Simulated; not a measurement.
The computed numbers are results of PBEsol, scalar-relativistic (no spin polarisation) in a plane-wave PAW code at 600 eV, Γ-centred 8×8×8 mesh, 0.05 eV Gaussian smearing. The datasets are the program's generated set soft_2.

The calculation on XBi, where X is one element, gave:

```json
{
  "Space group": "F-43m (No. 216)",
  "Conventional cell": "a = 7.546 Å, b = 7.546 Å, c = 7.546 Å, α = 90.00°, β = 90.00°, γ = 90.00°",
  "Volume": "53.71 Å³/atom",
  "Band gap": "0.82 eV",
  "Smallest direct gap": "1.19 eV",
  "f electrons (orthogonalised atomic orbitals)": "X 0.29",
  "Formation energy from the elements (0 K, uncorrected)": "-0.44 eV/atom",
  "Bulk modulus (Birch–Murnaghan)": "30 GPa",
  "Pressure derivative B0′": "4.2",
  "Shear modulus (Hill)": "0.5 GPa",
  "Young's modulus": "1.5 GPa",
  "Poisson's ratio": "0.49",
  "Elastically stable": "barely (least eigenvalue 0.0 GPa), so the shear moduli are uncertain"
}
```

Sites: X on 4a, Bi on 4d.

Task: Which element is X?
A. Th
B. Fr
C. Ac
D. Pa

Result: C. X is Ac, so the compound is AcBi.

This is a trial structure made by placing the elements on a prototype's sites, so it needn't be the stable form.

Kohn–Sham gaps of semilocal functionals lie under measured ones, often by a third or more. Spin–orbit coupling, which matters for such heavy elements, is left out.

Wall-clock times with 2 atoms in the input, where recorded: PBEsol single point (5 runs), 3.9 to 16 s each; PBEsol elastic-constant run, 84 s. They ran on 4 threads (processor not recorded). The times give a sense of scale, and aren't a controlled comparison. The program was a development build.
